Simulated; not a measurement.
Data:

CoSn3:
```cif
data_Co8Sn24
_chemical_formula_sum 'Co8 Sn24'
_space_group_name_H-M_alt 'Cmce'
_space_group_IT_number 64
_space_group_name_Hall '-C 2ac 2'
_cell_length_a 16.95346
_cell_length_b 6.23875
_cell_length_c 6.24083
_cell_angle_alpha 90.000
_cell_angle_beta 90.000
_cell_angle_gamma 90.000
loop_
_atom_site_label
_atom_site_type_symbol
_atom_site_symmetry_multiplicity
_atom_site_Wyckoff_symbol
_atom_site_fract_x
_atom_site_fract_y
_atom_site_fract_z
_atom_site_occupancy
Co1 Co 8 d 0.42006 0.00000 0.00000 1
Sn1 Sn 8 f 0.00000 0.16321 0.16255 1
Sn2 Sn 16 g 0.16487 0.31017 0.30867 1
```
(The calculation used a cell of 16 atoms; values per cell refer to that cell.)

This is the r²SCAN-relaxed structure.

Task: All from r²SCAN in a plane-wave PAW code, unless another level is named. Give the density of states at the Fermi level.

Result: 0.33 states/eV per atom (mean over ±0.08 eV).

Task: What about the formation energy from the elements (no fitted shifts)?

Result: 0.098 eV/atom.

Task: And the gap with spin–orbit coupling?

Result: none (metallic).

The first step of the workflow began from a Materials Project structure, measured or hypothetical; the Crystallography Open Database copy checked does not list it. Whether it is the stable phase at ambient conditions was not checked. The r²SCAN relaxation kept the symmetry of its start; whether a distortion lowers the energy is not shown. No spin polarisation was allowed. The references are the lowest solids computed at this level, not always the standard phases. Scalar-relativistic: spin–orbit coupling is off unless named, which matters more the heavier the elements.

Potentials: the later of the program's two PAW sets.
